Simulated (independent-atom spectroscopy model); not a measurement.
**Electron-excited X-ray lines of Li₂SiF₆**

Material: Li₂SiF₆, density 3.035 g/cm³ (from a DFT-relaxed cell). Line intensities are computed for a thin foil, without absorption or detector efficiency. Only a fixed set of main lines is modelled (Kα, Kβ; from Sc Lℓ, Lη, Lα, Lβ1-4,6,15, Lγ1-3; from Gd Mα and Mβ, which are rough), and Siegbahn partners within 80 eV are merged at their weighted mean. Lines under 0.5 % are left out.

Conditions: 100 keV beam, spectrum up to 40 keV.

Peaks as energy (keV) (assignment, relative intensity): 0.677 (F Kα1,2, 100.0), 1.740 (Si Kα1,2, 24.0), 1.836 (Si Kβ1,3, 0.66).

Problem. How do the shares of the listed intensity compare with the atomic fractions?

Solution. F: 80.2 % of the intensity, 66.7 % of the atoms; Si: 19.8 % of the intensity, 11.1 % of the atoms. Ionisation cross sections and fluorescence yields differ from line to line. No peak is listed for Li (not excited, outside the range or under the cut).
